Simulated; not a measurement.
Formation energies at 0 K from PBE in a plane-wave PAW code, against the elements in the same set-up, with no fitted corrections:

| phase | ΔH_f (eV/atom) |
|---|---|
| Te2Pt, P-3m1 (Te on 2d, Pt on 1a) | -0.391 |
| TePt, R-3m (Te on 6c, Pt on 6c) | -0.34 |
| Te3Pt2, R-3m (Pearson symbol hR10) | -0.379 |

Is Te3Pt2, R-3m (Pearson symbol hR10) stable against these phases and the elements?

The lowest competing mixture is 0.60 Te2Pt + 0.40 TePt (fractions of atoms) at -0.370 eV/atom, so it lies 9 meV/atom below it and is stable within this set. The full set behind this holds at least three quarters of the ordered compounds of these elements in the selection from the Crystallography Open Database that was checked; others could change the result.

Standing as an ambient phase not checked: Te3Pt2, R-3m (Pearson symbol hR10); TePt, R-3m (Te on 6c, Pt on 6c). Weakly bound layers, chains or molecules computed without a dispersion correction, so cells and soft constants are ill determined: Te3Pt2, R-3m (Pearson symbol hR10); Te2Pt, P-3m1 (Te on 2d, Pt on 1a); TePt, R-3m (Te on 6c, Pt on 6c). All cells were relaxed under the symmetry of their starts (and spin orders); stability against distortions was not tested throughout. Rows with no word on spin ran without spin polarisation. Spin–orbit coupling is left out wherever it is not named.

Potentials: the earlier of the program's two PAW sets.

Formation energies count from the lowest solids of the elements computed at the same level, not from gases.
